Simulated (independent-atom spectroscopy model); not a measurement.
**X-ray reflectivity of CeO₂ / SiC**

Simulated: specular X-ray reflectivity by Parratt recursion with Névot-Croce roughness and Henke factors; no beam divergence or background; θ is the grazing angle of incidence, not 2θ. Photon energy 8047.8 eV; layers from the top.

```tsv
layer	density (g/cm³)	thickness (nm)	roughness of its top (nm)
CeO₂	7.18	1.66	0.55
SiC	3.21	substrate	0.21
```

(θ (°), log₁₀ R): (0.100, -0.03), (0.150, -0.05), (0.200, -0.07), (0.250, -0.13), (0.300, -0.92), (0.350, -1.29), (0.400, -1.54), (0.450, -1.73), (0.500, -1.89), (0.550, -2.03), (0.600, -2.15), (0.650, -2.25), (0.700, -2.36), (0.750, -2.45), (0.800, -2.54), (0.850, -2.63), (0.900, -2.72), (0.950, -2.80), (1.000, -2.88), (1.050, -2.97), (1.100, -3.05), (1.150, -3.13), (1.200, -3.21), (1.250, -3.29), (1.300, -3.38), (1.350, -3.46), (1.400, -3.55), (1.450, -3.63), (1.500, -3.72), (1.550, -3.81), (1.600, -3.90), (1.650, -3.99), (1.700, -4.09), (1.750, -4.19), (1.800, -4.29), (1.850, -4.39), (1.900, -4.49), (1.950, -4.60), (2.000, -4.71), (2.050, -4.82), (2.100, -4.93), (2.150, -5.05), (2.200, -5.17), (2.250, -5.28), (2.300, -5.40), (2.350, -5.51), (2.400, -5.61), (2.450, -5.70), (2.500, -5.78), (2.550, -5.85)

The reflectivity stays below one half from 0.3° on. Away from its ends the grid shows no minima deeper than 0.02 in log₁₀ R, and log₁₀ R is -5.8 at 2.55°.
